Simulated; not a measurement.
Molecular dynamics on a 1×1×1 supercell (3 atoms) of SrBr2 (fluorite), relaxed with r2SCAN. Forces come from PBE in a plane-wave code: a Langevin thermostat at fixed volume, 600 K, steps of 1 fs. Spin polarisation is off, nuclei are classical, and the run is far too short for thermal averages. The structure comes from a prototype and may be hypothetical.

```yaml
crystal:
  lattice:
    - [0.0, 3.7025655952, 3.7025655952]
    - [3.7025655952, 0.0, 3.7025655952]
    - [3.7025655952, 3.7025655952, 0.0]
  atoms:
    - { symbol: Sr, position: [0.0, 0.0, 0.0] }
    - { symbol: Br, position: [0.25, 0.25, 0.25] }
    - { symbol: Br, position: [0.75, 0.75, 0.75] }
kpoints:
  mp_grid: { grid: [4, 4, 4] }
hamiltonian:
  xc: pbe
scf:
  occupations: { method: fermi_dirac, width: 0.052 }
md:
  ensemble: nvt_langevin
  temperature: 600
  timestep: 1.0
  n_steps: 40
  initial_velocities: maxwell_boltzmann
  seed: 6321
```

Command: `dft run input.yaml --threads 4 --pin off --max-ram 3686MiB --backend cpu --events-out ev --progress --plain --runs-dir out`.

Q: What wall time did it need on 4 threads of Arm Neoverse V2, with other jobs on the host, load about 1.0 per core, and how much host memory at the peak?

A: About 32 s, with a peak of 0.45 GiB.

```csv
step,t (fs),T (K),free energy F from step 0 (meV/atom),kinetic energy (meV/atom),largest force (eV/Å)
0,0,400,0.0,51.7,0.00
1,1,420,0.0,54.2,0.01
2,2,416,0.1,53.8,0.02
3,3,391,0.2,50.6,0.04
4,4,373,0.3,48.2,0.05
5,5,344,0.5,44.5,0.06
6,6,326,0.7,42.1,0.07
7,7,350,0.9,45.2,0.08
8,8,269,1.1,34.7,0.10
9,9,309,1.3,39.9,0.11
10,10,350,1.6,45.3,0.12
11,11,356,1.9,46.0,0.13
12,12,397,2.3,51.3,0.15
13,13,351,2.7,45.3,0.16
14,14,321,3.2,41.5,0.17
15,15,258,3.6,33.3,0.19
16,16,321,4.0,41.5,0.20
17,17,365,4.5,47.2,0.22
18,18,372,5.1,48.1,0.23
19,19,250,5.7,32.3,0.25
20,20,255,6.1,33.0,0.27
21,21,245,6.6,31.6,0.28
22,22,256,7.0,33.1,0.29
23,23,287,7.5,37.1,0.30
24,24,338,8.0,43.7,0.32
25,25,351,8.5,45.4,0.33
26,26,350,9.1,45.3,0.35
27,27,453,9.7,58.5,0.36
28,28,440,10.4,56.9,0.38
29,29,425,11.1,55.0,0.40
30,30,364,11.9,47.0,0.41
31,31,356,12.5,46.1,0.43
32,32,364,13.2,47.1,0.44
33,33,390,13.7,50.4,0.45
34,34,436,14.2,56.4,0.46
35,35,388,14.7,50.2,0.47
36,36,395,15.2,51.1,0.48
37,37,369,15.6,47.7,0.48
38,38,320,16.0,41.3,0.49
39,39,357,16.3,46.2,0.49
40,40,355,16.6,45.8,0.50
```

The temperature starts at 400 K, is lowest at step 21 (245 K, 21 fs) and ends at 355 K. The thermostat hasn't had time to restore it. The first value is 2/3 of the setting, since velocities are drawn without the motion of the centre of mass and T is counted over all atoms. By the last step the atoms have moved 0.09 Å in the root mean square, the drift of the whole cell taken out, 0.12 Å at most.

Positions (Å) and forces (eV/Å) at step 40:
```
Sr   0.022   0.084   0.039    -0.204  -0.229  -0.220
Br   1.724   1.879   1.757     0.371   0.126   0.309
Br   5.561   5.559   5.557    -0.167   0.103  -0.089
```
